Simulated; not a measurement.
PtSe$_{2}$:
```xyz
6
Lattice="5.6603 0.0000 0.0000 0.0000 5.8410 0.0000 0.0000 0.0000 29.0000" Properties=species:S:1:pos:R:3 pbc="T T F"
Pt     0.0000     0.0000    14.5000
Pt     2.8301     2.9205    14.5000
Se     0.6253     2.2154    13.7443
Se     5.0349     3.6256    15.2557
Se     2.2048     5.1359    13.7443
Se     3.4554     0.7051    15.2557
```
Free-standing layer in the xy plane with vacuum along z and no interaction between images.

Relaxed with r²SCAN+D4. Special points in fractions of this cell's reciprocal vectors: Γ (0.000, 0.000, 0.000); X (0.500, 0.000, 0.000); S (0.500, 0.500, 0.000); Y (0.000, 0.500, 0.000).

### Question
List the band energies nearest the valence-band maximum at these points for DFT-r²SCAN+D4 with spin–orbit coupling with PAW potentials.

### Answer
In eV from the valence-band maximum; about four levels below and three above (degenerate sets whole), none deeper than 8.9 eV; points with the same levels are listed once.

| k | below | above |
|---|---|---|
| Γ | -0.40 -0.40 -0.17 -0.17 | 1.95 1.95 2.20 2.20 |
| X | -0.06 -0.06 -0.06 -0.06 | 1.92 1.92 1.92 1.92 |
| S | -0.98 -0.98 -0.98 -0.98 | 2.31 2.31 2.40 2.40 |
| Y | -0.26 -0.26 -0.26 -0.26 | 2.05 2.05 2.05 2.05 |

Space group P2_1/c (puckered pentagonal (PdSe2)-type). The layer was typed in or built on a layer type; whether it exists free-standing was not checked. The r²SCAN+D4 relaxation kept the symmetry of its start; whether a distortion lowers the energy is not shown. No spin polarisation was allowed.

Potentials: the later of the program's two PAW sets.
